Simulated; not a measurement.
Consider the following.

SiO2:
```
SiO2
1.0
    7.50981     0.00000     0.00000
    0.00000     7.50981     0.00000
    0.00000     0.00000     9.18655
Si O
12 24
Direct
  0.92676   0.07324   0.25000
  0.42676   0.42676   0.00000
  0.07324   0.92676   0.75000
  0.57324   0.57324   0.50000
  0.37264   0.83747   0.97131
  0.66253   0.87264   0.72131
  0.62736   0.16253   0.47131
  0.33747   0.12736   0.22131
  0.87264   0.66253   0.27869
  0.16253   0.62736   0.52869
  0.12736   0.33747   0.77869
  0.83747   0.37264   0.02869
  0.38607   0.96910   0.10931
  0.53090   0.88607   0.85931
  0.61393   0.03090   0.60931
  0.46910   0.11393   0.35931
  0.88607   0.53090   0.14069
  0.03090   0.61393   0.39069
  0.11393   0.46910   0.64069
  0.96910   0.38607   0.89069
  0.36427   0.60853   0.46976
  0.89147   0.86427   0.21976
  0.63573   0.39147   0.96976
  0.10853   0.13573   0.71976
  0.86427   0.89147   0.78024
  0.39147   0.63573   0.03024
  0.13573   0.10853   0.28024
  0.60853   0.36427   0.53024
  0.81988   0.13999   0.39328
  0.36001   0.31988   0.14328
  0.18012   0.86001   0.89328
  0.63999   0.68012   0.64328
  0.31988   0.36001   0.85672
  0.86001   0.18012   0.10672
  0.68012   0.63999   0.35672
  0.13999   0.81988   0.60672
```

This is the PBEsol-relaxed structure.

Q: All from plane-wave PAW PBEsol, unless another level is named. Estimate the Born charges (a third of the trace).

A: Si +3.31 to +3.41, O -1.72 to -1.65 e.

Q: Next, the electronic dielectric constant ε∞ (DFPT)?

A: 2.32 (xx = yy), 2.29 (zz).

Space group P4_32_12. The workflow started from a Materials Project entry (that database holds measured and hypothetical structures alike); the Crystallography Open Database files this formula in space group No. 96, but the cells were not matched. It is not the phase usual at ambient conditions (space group No. 92, 152, 154). The cell was relaxed with PBEsol under the symmetry of its start; its stability against distortions is not shown here.

Potentials: the earlier of the program's two PAW sets. The files were generated under PBE; for other functionals the program regenerates the frozen cores, and for LDA and PBEsol the local potential too.
